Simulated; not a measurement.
HgBr₂ in space group Cmc2_1 (No. 36; Hg on 4a, Br on 4a, Br on 4a) under volume change, the unnamed program at the PBE level (PAW), shape and atoms relaxed at each volume.

| V (Å³/atom) | E − E(relaxed) (meV/atom) | P (GPa) | gap on the k-mesh (eV) |
|---|---|---|---|
| 37.128 | 2.9 | 0.32 | 2.55 |
| 38.352 | 1.1 | 0.17 | 2.60 |
| 39.576 | 0.2 | 0.08 | 2.65 |
| 40.800 | 0.0 | 0.00 | 2.70 |
| 42.023 | 0.2 | -0.05 | 2.74 |
| 43.247 | 0.7 | -0.09 | 2.78 |
| 44.471 | 1.3 | -0.08 | 2.80 |

### Question
What does a third-order Birch–Murnaghan fit give for V₀, B₀ and B′?

### Answer
V₀ = 40.75 Å³/atom, B₀ = 1.9 GPa, B′ = 13.6.

### Question
How does the gap respond to pressure near equilibrium?

### Answer
dE_g/d ln V ≈ 1.4 eV, so dE_g/dP = −(dE_g/d ln V)/B₀ ≈ -730 meV/GPa (for the gap sampled on this mesh).

The workflow started from an entry of the Crystallography Open Database (COD). Its standing as an ambient phase is unchecked. The cell was relaxed with PBE under the symmetry of its start; its stability against distortions is not shown here. The volume lies over 15 % above that of the usual cell of this phase: another minimum, or an error of the functional. A crystal of weakly bound molecules computed without a dispersion correction: the cell and the soft elastic constants depend strongly on that. Scalar-relativistic: spin–orbit coupling is off unless named, which matters more the heavier the elements.

Potentials: the later of the program's two PAW sets.
